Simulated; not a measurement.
**LiAsS₃: settings compared**

Run with:

```bash
dft run input.yaml --threads 1 --pin off --max-ram 2560MiB --backend cpu --events-out ev --progress --plain --runs-dir out
```

Input:

```yaml
crystal:
  lattice:
    - [5.601382, 3.530973, 0.0]
    - [5.601382, -3.530973, 0.0]
    - [3.825555, 0.0, -5.349059]
  atoms:
    - { symbol: Li, position: [0.2407, 0.7593, 0.0] }
    - { symbol: Li, position: [0.7593, 0.2407, 0.0] }
    - { symbol: As, position: [0.1539, 0.1539, 0.4194] }
    - { symbol: As, position: [0.8461, 0.8461, 0.5806] }
    - { symbol: S, position: [0.7788, 0.2212, 0.5] }
    - { symbol: S, position: [0.2212, 0.7788, 0.5] }
    - { symbol: S, position: [0.1978, 0.1978, 0.6739] }
    - { symbol: S, position: [0.8022, 0.8022, 0.3261] }
    - { symbol: S, position: [0.3192, 0.3192, 0.0615] }
    - { symbol: S, position: [0.6808, 0.6808, 0.9385] }
  symmetry: { tolerance: 0.0003 }
kpoints:
  mp_grid: { grid: [3, 3, 4], shift: [0, 0, 0] }
magnetization:
  spin_polarized: false
scf:
  occupations: { method: gaussian, width: 0.0208 }
hamiltonian:
  pseudopotentials: { kind: paw }
  xc: r2scan
basis:
  ecutwfc: 500
output:
  forces: true
  stress: true
  eigenvalues: true
```

Origin of the cell: a known structure type with other elements, at an estimated volume, so it need not be a known compound.

Output of this run (shortened):

```
SCF iter   1: F=—  HF=-15577.730975 eV  Δρ=4.47e-3  dr2=3.34e-2  dr2_τ=1.36e-1  defer=3
SCF iter   2: F=—  HF=-15577.829558 eV  Δρ=2.57e-3  dr2=8.52e-3  dr2_τ=2.60e-4  defer=48
SCF iter   3: F=—  HF=-15577.826848 eV  Δρ=8.48e-4  dr2=1.09e-3  dr2_τ=2.91e-5  defer=34
SCF iter   4: F=—  HF=-15577.826785 eV  Δρ=1.32e-4  dr2=7.88e-5  dr2_τ=2.28e-6  defer=34
SCF iter   5: F=—  HF=-15577.826736 eV  Δρ=6.02e-5  dr2=1.21e-5  dr2_τ=5.97e-7  defer=34
SCF iter   6: F=—  HF=-15577.826737 eV  Δρ=1.61e-5  dr2=9.34e-7  dr2_τ=3.46e-8  defer=34
SCF iter   7: F=-15577.826737 eV  HF=-15577.826737 eV  Δρ=3.21e-6  dr2=2.52e-8  dr2_τ=1.66e-9
SCF 1 converged in 7 iterations: F = -15577.826737 eV  dr2 = 2.52e-8
SCF converged after 7 iterations
Free energy (F): -15577.826737 eV
Harris-Foulkes:  -15577.826737 eV  (|F-HF|=3.92e-9)
Internal energy: -15577.826737 eV  (E = F + TS)
E sigma→0 (E₀):  -15577.826737 eV
Fermi energy:    5.290482 eV
--- Per-component energies (eV) ---
  E_band       = -923.555279
  E_kinetic    = 903.658749
  E_local      = -6764.773327  (includes V_loc(G=0)·N_el)
  E_nonlocal   = -1226.295948
  E_hartree    = 3266.465537
  E_xc         = -723.522332
  E_vxc        = -772.562614  (∫ρ·V_xc dr)
  E_paw        = -7404.374846  (= ΣΔE_a)
  E_vpaw       = 364.841044  (= ΣTr[D̂ρ^β])
  E_aug_tail   = -0.000208  (compensation charges beyond the density's cutoff)
  E_vtau       = 38.643999  (kinetic-family band-sum trace: ∫τ·v_τ [+ j·A + Jᵃ·Aᵃ] dr)
  E_ewald      = -3625.410947
  E_core_change = -3.573416  (= ΣΔE_core)
  E_smearing   = -0.000000  (= −TS)
  Σ components = -15577.826737   (vs F -15577.826737, Δ=0.00e0)
--- Forces (eV/Å), atoms counted from 1 ---
  atom   1  Li     0.000000     0.042200    -0.000000
  atom   2  Li     0.000000    -0.042200     0.000000
[… 3 lines left out …]
  atom   6  S      0.000000     2.586650    -0.000000
  atom   7  S      2.215257     0.000000    -2.233489
  atom   8  S     -2.215257    -0.000000     2.233489
  atom   9  S      0.947194    -0.000000     3.389501
  atom  10  S     -0.947194     0.000000    -3.389501
  max |Σ_I F_I| component: 4.44e-16 eV/Å
--- Stress (GPa, compression-positive) ---
       11.520945       0.000000      -0.629727
        0.000000       6.133863      -0.000000
       -0.629729      -0.000000      15.204044
  P = ⅓ Tr σ = 10.9530 GPa (109.530 kbar)
```

The same input was run again with these changes:

1. `basis.ecutrho_ratio` default → 6
2. `kpoints.mp_grid.grid` [3, 3, 4] → [2, 2, 2]
3. `scf.occupations.method` gaussian → cold; `scf.occupations.width` 0.0208 → 0.05; `basis.ecutwfc` 500 → "600 eV"
4. `scf.mixing` default → { algorithm: broyden, beta: 1.0, ndim: 1, preconditioner: none }; `scf.max_iter` default → 100

```tsv
run	end	SCF iterations	P (GPa)	max force component (eV/Å)	gap on mesh (eV)	moment (μB)	ΔE(σ→0) (meV/atom)
base	converged	7	10.95	3.390	2.38	–	0
1	converged	7	10.95	3.389	2.38	–	0.00
2	converged	7	11.01	3.391	2.37	–	5.68
3	converged	7	10.95	3.389	2.38	–	-0.57
4	converged	32	10.95	3.390	2.38	–	0.00
```

Energies are compared only where functional, datasets, charge and starting cell are the same.

Not properties of the system: run 2 (too coarse or loose: `kpoints.mp_grid.grid` = [2, 2, 2]).

The base run ran for 14 s on 1 thread of Intel(R) Xeon(R) 6975P-C (Granite Rapids), on a shared host, peak memory 1.1 GiB, from the program's own first density.
